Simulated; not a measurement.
LiH (rock salt, space group No. 225) at seven volumes, DFT-r²SCAN with PAW potentials, scaled uniformly. One row is withheld.

```json
[
 {"V (Å³/atom)": "7.310", "P (GPa)": "3.99", "gap on the k-mesh (eV)": "3.56"},
 {"V (Å³/atom)": "7.551", "P (GPa)": "2.48", "gap on the k-mesh (eV)": "3.59"},
 {"V (Å³/atom)": "7.792", "P (GPa)": "1.16", "gap on the k-mesh (eV)": "3.61"},
 {"V (Å³/atom)": "8.033", "P (GPa)": "0.00", "gap on the k-mesh (eV)": "3.63"},
 {"V (Å³/atom)": "8.274", "P (GPa)": "-1.02", "gap on the k-mesh (eV)": "3.65"},
 {"V (Å³/atom)": "8.515", "P (GPa)": "-1.91", "gap on the k-mesh (eV)": "3.66"},
 {"V (Å³/atom)": "8.756", "P (GPa)": "?", "gap on the k-mesh (eV)": "?"}
]
```

**Question.** Fit the shown pressures and predict the withheld one.

**Answer.** P = (3/2)B₀(x^(7/2) − x^(5/2))[1 + (3/4)(B′ − 4)(x − 1)] with x = (V₀/V)^(2/3). Least squares on the six rows gives V₀ = 8.033 Å³/atom, B₀ = 36.2 GPa, B′ = 3.35. At V = 8.756, x = 0.9442 and P = -2.70 GPa. The run itself gave -2.70 GPa.

**Question.** Do the same for the gap.

**Answer.** A parabola in y = ln(V/V₀) gives E_g = 3.63 + (0.6)y + (-2)y² eV; at y = 0.0862 that is 3.67 eV. The run gave 3.68 eV.

Space group Fm-3m (rock salt). The r²SCAN relaxation kept the symmetry of its start.

Potentials: the later of the program's two PAW sets.
